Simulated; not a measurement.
antiCdI2-structured Ac2Te

Method: PBE, scalar-relativistic; no spin polarisation; PAW, 600 eV, Γ-centred 10×10×6 mesh, 0.05 eV Gaussian smearing. The datasets are the program's generated set soft_2.

```yaml
crystal:
  lattice:
    - [4.36114, 0.00000, 0.00000]
    - [-2.18057, 3.77685, 0.00000]
    - [0.00000, 0.00000, 7.82044]
  atoms:
    - { symbol: Ac, position: [0.33333, 0.66667, 0.28755] }
    - { symbol: Ac, position: [0.66667, 0.33333, 0.71245] }
    - { symbol: Te, position: [0.00000, 0.00000, 0.00000] }
```

This is a trial structure made by placing the elements on a prototype's sites, so it needn't be the stable form.

The run above is the reference. The same cell was run again with other input settings; several of them aren't fit for production, so the rows show the settings' effect and aren't properties of the material.

```tsv
keys changed	outcome	ΔE (meV/atom)	P (GPa)	gap on the mesh (eV)	cell moment (μB)	largest force component (eV/Å)	SCF iterations	rough core-seconds	new warnings
none (reference)	converged	0.0	0.0	metal	–	0.010	–	–	–
hamiltonian.pseudopotentials: {"kind": "nc"}; magnetization: {"noncollinear": true, "spin_orbit": true}; scf.mixing.algorithm: "msr1"; scf.mixing.beta: 0.05	refused	–	–	–	–	–	0	0.1	–
hamiltonian.dispersion: "d3bj"	converged	–	-3.6	metal	–	0.013	10	110	–
scf.lower_state_search: "light"; accuracy: "medium"; scf.eigensolver.kind: "davidson"; basis.precision: "f64"	converged	0.0	0.0	metal	–	0.009	11	90	–
hamiltonian.pseudopotentials: {"kind": "nc", "accuracy": "standard"}; crystal.symmetry: {"detect": false}	converged	–	-0.1	metal	–	0.010	11	500	cutoff below recommended
scf.occupations.method: "gaussian" → "cold"; scf.initial_density.chi_scale: 0.0	converged	0.0	0.0	metal	–	0.010	9	90	–
```

ΔE is the energy with the smearing extrapolated to zero. It is left out where the change alters the Hamiltonian or the spin treatment. The varied runs start from atomic densities (corrected by the program's trained start where that serves), with the default search for lower states unless a row changes it.

- Message for «hamiltonian.pseudopotentials: {"kind": "nc"}; magnetization: {"noncollinear": true, "spin_orbit": true}; scf.mixing.algorithm: "msr1"; scf.mixing.beta: 0.05»: inconsistent input (magnetization.spin_orbit, hamiltonian.pseudopotentials.kind): true requires a fully-relativistic hamiltonian.pseudopotentials.kind (nc_fr or paw_fr), or kind: all_electron without datasets and paw, which then solves Dirac's equation on LAPW.

(1) What happens with these changes: scf.occupations.width: 0.05 → 0.005; basis.ecutwfc: 600 → "550 eV"?

Answer:

(1) outcome converged, ΔE (meV/atom) 0.1, P (GPa) 0.0, gap on the mesh (eV) metal, largest force component (eV/Å) 0.006, SCF iterations 9, rough core-seconds 70, new warnings cutoff below recommended.

Other pseudopotential files need their own cutoff; where it is too low, pressure and moments show the cutoff and not the files.

The pair part of a dispersion correction pulls inward (a three-body part mostly pushes out), and in metals and ionic crystals with large ions it often overbinds.

1 further run (cut off, refused for memory, with changed atoms or starts, or in doubt) is left out.

Of the reference: Spin–orbit coupling, which matters for such heavy elements, is left out.

Hardware used for the timed runs behind this: 2 threads of Arm Neoverse N1. The hosts were shared with other jobs. The program was a development build.
